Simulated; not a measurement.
Input file for the program:

Input:
```yaml
crystal:
  lattice:
    - [6.434686306, 0.0, 0.0]
    - [0.0, 7.8882794637, 0.0]
    - [0.0, 0.0, 5.8003415972]
  atoms:
    - { symbol: Sr, position: [0.5852025996, 0.8790880852, 0.97791092] }
    - { symbol: Sr, position: [0.4147974004, 0.1209119148, 0.47791092] }
    - { symbol: Sr, position: [0.9147974004, 0.3790880852, 0.47791092] }
    - { symbol: Sr, position: [0.0852025996, 0.6209119148, 0.97791092] }
    - { symbol: Hf, position: [0.0653979791, 0.1264137348, 0.9955216126] }
    - { symbol: Hf, position: [0.9346020209, 0.8735862652, 0.4955216126] }
    - { symbol: Hf, position: [0.4346020209, 0.6264137348, 0.4955216126] }
    - { symbol: Hf, position: [0.5653979791, 0.3735862652, 0.9955216126] }
    - { symbol: N, position: [0.6191751333, 0.8380042701, 0.427889356] }
    - { symbol: N, position: [0.3808248667, 0.1619957299, 0.927889356] }
    - { symbol: N, position: [0.8808248667, 0.3380042701, 0.927889356] }
    - { symbol: N, position: [0.1191751333, 0.6619957299, 0.427889356] }
    - { symbol: N, position: [0.5459693781, 0.4079514785, 0.3446981114] }
    - { symbol: N, position: [0.4540306219, 0.5920485215, 0.8446981114] }
    - { symbol: N, position: [0.9540306219, 0.9079514785, 0.8446981114] }
    - { symbol: N, position: [0.0459693781, 0.0920485215, 0.3446981114] }
kpoints:
  mp_grid: { grid: [5, 4, 5] }
  band_path:
    path:
      - [[0.0, 0.0, 0.0], [0.5, 0.0, 0.0], [0.5, 0.5, 0.0], [0.0, 0.5, 0.0], [0.0, 0.0, 0.0], [0.0, 0.0, 0.5], [0.5, 0.0, 0.5], [0.5, 0.5, 0.5], [0.0, 0.5, 0.5], [0.0, 0.0, 0.5]]  # Γ-X-S-Y-Γ-Z-U-R-T-Z
      - [[0.5, 0.0, 0.0], [0.5, 0.0, 0.5]]  # X-U
      - [[0.0, 0.5, 0.0], [0.0, 0.5, 0.5]]  # Y-T
      - [[0.5, 0.5, 0.0], [0.5, 0.5, 0.5]]  # S-R
      - [VBM, CBM]
    npoints: 5
basis: { xc_grid: 2 }
hamiltonian:
  xc: pbe
  pseudopotentials: { paw: { folder: ./paw }, kind: paw }
scf:
  n_extra_bands: 32
  convergence: { dr2_threshold: 0.0000000001 }
  occupations: { method: fixed }
checkpoint: { write: static.run }
output:
  forces: true
  stress: true
  eigenvalues: true
  cutoff_correction: 700 eV
  dos:
    e_range: [-15.0, 12.0]
    de: 0.05
    nscf_kmesh: { grid: [7, 6, 7] }
    projected: { site_lists: { cell: [Hf, N, Sr] } }
```

Output (shortened):

```
Pseudopotential: Sr, paw, valence charge 10
Pseudopotential: Hf, paw, valence charge 26
Pseudopotential: N, paw, valence charge 5
Functional definition: PBE
Crystal: 16 atoms, lattice volume = 294.417 Å³
Basis set: ecut = 420 eV, 5773 PW (Γ), exchange–correlation on 90×108×80 points (8 copies of the dense FFT grid, shifted against one another)
Bands: 124, of which v1, the nominal top of the filled ones, is band 92 counted from 1 (91 counted from 0)
Symmetry: 4 space group operations
Space group: Pna21 (ITA 33), of the structure as read, at distance tolerance 6.7e-5 Å
k-points: 27 of 100 (time reversal used)
SCF iter   1: F=—  HF=-80163.101186 eV  |F-HF|=—  |Δ(HF+E_count)|=         —  Δρ=6.11e-2  dr2=1.54e1  ethr=3.10e-3  ⟨swp⟩=5.0  Hψ=11045  notcnv=0  defer=721
preconditioner: auto → Resta (q_TF=auto, 2.523 Å⁻¹)
SCF iter   2: F=—  HF=-80160.141004 eV  |F-HF|=—  |Δ(HF+E_count)|=    2.96e0  Δρ=3.53e-2  dr2=2.85e0  ethr=3.10e-3  ⟨swp⟩=2.3  Hψ=5644  notcnv=0  defer=748
SCF iter   3: F=—  HF=-80159.721537 eV  |F-HF|=—  |Δ(HF+E_count)|=   4.19e-1  Δρ=1.67e-2  dr2=1.07e0  ethr=1.55e-3  ⟨swp⟩=2.3  Hψ=3377  notcnv=0  defer=800
SCF iter   4: F=—  HF=-80159.631707 eV  |F-HF|=—  |Δ(HF+E_count)|=   8.98e-2  Δρ=3.43e-3  dr2=3.68e-2  ethr=5.80e-4  ⟨swp⟩=2.9  Hψ=4696  notcnv=0  defer=809
SCF iter   5: F=—  HF=-80159.619862 eV  |F-HF|=—  |Δ(HF+E_count)|=   1.18e-2  Δρ=2.71e-3  dr2=1.82e-2  ethr=2.00e-5  ⟨swp⟩=2.4  Hψ=5200  notcnv=0  defer=810
SCF iter   6: F=—  HF=-80159.625220 eV  |F-HF|=—  |Δ(HF+E_count)|=   5.36e-3  Δρ=7.98e-4  dr2=2.23e-3  ethr=9.89e-6  ⟨swp⟩=3.0  Hψ=4159  notcnv=0  defer=810
SCF iter   7: F=—  HF=-80159.627198 eV  |F-HF|=—  |Δ(HF+E_count)|=   1.98e-3  Δρ=2.55e-4  dr2=2.67e-4  ethr=1.21e-6  ⟨swp⟩=2.3  Hψ=4657  notcnv=0  defer=810
SCF iter   8: F=—  HF=-80159.627386 eV  |F-HF|=—  |Δ(HF+E_count)|=   1.88e-4  Δρ=2.35e-4  dr2=2.03e-4  ethr=1.45e-7  ⟨swp⟩=2.0  Hψ=4602  notcnv=0  defer=809
SCF iter  14: F=-80159.627240 eV  HF=-80159.627240 eV  |F-HF|=7.28e-11  |Δ(HF+E_count)|=  8.15e-10  Δρ=1.42e-7  dr2=7.59e-11  ethr=1.00e-12  ⟨swp⟩=16.0  Hψ=23302  notcnv=0
SCF 1 converged in 14 iterations: F = -80159.627240 eV  dr2 = 7.59e-11
NSCF: frozen V_eff on 64 k-points
NSCF: frozen V_eff on 64 k-points
NSCF: frozen V_eff on 20 k-points
NSCF: frozen V_eff on 7 k-points
NSCF: frozen V_eff on 7 k-points
NSCF: frozen V_eff on 7 k-points
NSCF: frozen V_eff on 7 k-points
NSCF: frozen V_eff on 70 k-points
NSCF: frozen V_eff on 64 k-points
SCF converged after 14 iterations
Free energy (F): -80159.627240 eV
Harris-Foulkes:  -80159.627240 eV  (|F-HF|=7.28e-11)
Internal energy: -80159.627240 eV  (E = F + TS)
E sigma→0 (E₀):  -80159.627240 eV
Estimated correction to a cutoff of 700 eV: -0.030220 eV
Fermi energy:    9.485641 eV
--- Per-component energies (eV) ---
  E_band       = -903.633562
  E_kinetic    = 3588.587010
  E_local      = -37953.253021  (includes V_loc(G=0)·N_el)
  E_nonlocal   = 1457.325819
  E_hartree    = 17416.001860
  E_xc         = -2247.508821
  E_vxc        = -2249.595917  (∫ρ·V_xc dr)
  E_paw        = -42578.211496  (= ΣΔE_a)
  E_vpaw       = -578.708910  (= ΣTr[D̂ρ^β])
  E_aug_tail   = 0.007042  (compensation charges beyond the density's cutoff)
  E_ewald      = -19842.575633
  E_smearing   =  0.000000  (= −TS)
  E_closure    =  0.000000  (closes the sum)
  Σ components = -80159.627240   (vs F -80159.627240, Δ=0.00e0)
  [band-id]    e_kinetic+e_local+e_nonlocal+2·e_hartree+e_vxc+e_vpaw+e_augmentation_tail = -903.634258   (vs E_band -903.633562, Δ=-6.96e-4)
--- Forces (eV/Å), atoms counted from 1 ---
  atom   1  Sr     0.00008588    -0.00075072     0.00017729
  atom   2  Sr    -0.00008588     0.00075072     0.00017729
  atom   3  Sr    -0.00008588    -0.00075072     0.00017729
  atom   4  Sr     0.00008588     0.00075072     0.00017729
  atom   5  Hf    -0.00021962    -0.00034331    -0.00055671
  atom   6  Hf     0.00021962     0.00034331    -0.00055671
  atom   7  Hf     0.00021962    -0.00034331    -0.00055671
  atom   8  Hf    -0.00021962     0.00034331    -0.00055671
  atom   9  N      0.00008335     0.00009242    -0.00026050
  atom  10  N     -0.00008335    -0.00009242    -0.00026050
  atom  11  N     -0.00008335     0.00009242    -0.00026050
  atom  12  N      0.00008335    -0.00009242    -0.00026050
  atom  13  N      0.00017507     0.00014232     0.00064065
  atom  14  N     -0.00017507    -0.00014232     0.00064065
  atom  15  N     -0.00017507     0.00014232     0.00064065
  atom  16  N      0.00017507    -0.00014232     0.00064065
  max |Σ_I F_I| component: 2.95e-6 eV/Å
--- Stress (GPa, compression-positive) ---
        0.001680       0.000000       0.000000
        0.000000       0.001172       0.000000
        0.000000       0.000000      -0.003356
  P = ⅓ Tr σ = -0.0002 GPa (-0.002 kbar)
--- Band table (eV; the first three rows and the last of 27) ---
  k-point 0: bands = ["-50.6828", "-50.6803", "-50.6784", "-50.6759", "-23.9991", "-23.9737", "-23.9589", "-23.9337", "-19.5936", "-19.5839", "-19.5319", "-19.5160", "-19.5094", "-19.4788", "-19.4619", "-19.4533", "-19.4432", "-19.4256", "-19.3972", …
  k-point 1: bands = ["-50.6824", "-50.6798", "-50.6788", "-50.6763", "-23.9953", "-23.9698", "-23.9628", "-23.9375", "-19.5895", "-19.5797", "-19.5413", "-19.5247", "-19.5078", "-19.4869", "-19.4591", "-19.4505", "-19.4347", "-19.4242", "-19.3960", …
  k-point 2: bands = ["-50.6813", "-50.6799", "-50.6788", "-50.6774", "-23.9855", "-23.9731", "-23.9596", "-23.9473", "-19.5778", "-19.5667", "-19.5602", "-19.5458", "-19.5033", "-19.4964", "-19.4530", "-19.4488", "-19.4251", "-19.4223", "-19.3928", …
  k-point 26: bands = ["-50.6801", "-50.6801", "-50.6786", "-50.6786", "-23.9739", "-23.9739", "-23.9590", "-23.9590", "-19.5743", "-19.5727", "-19.5571", "-19.5552", "-19.4802", "-19.4796", "-19.4619", "-19.4610", "-19.4153", "-19.4152", "-19.4041", …
```

Cost: about 17 core-minutes (a rough figure) on shared cores.

Space group Pna2_1. The start of the workflow was typed in or built on a structure type; neither database checked (COD, Materials Project) lists it. Its standing as an ambient phase is unchecked. Symmetry was held in the PBE relaxation; its stability against distortions is not shown here. No spin polarisation was allowed. Scalar-relativistic: spin–orbit coupling is off unless named, which matters more the heavier the elements.

Potentials: the earlier of the program's two PAW sets.

The program is a plane-wave DFT code.
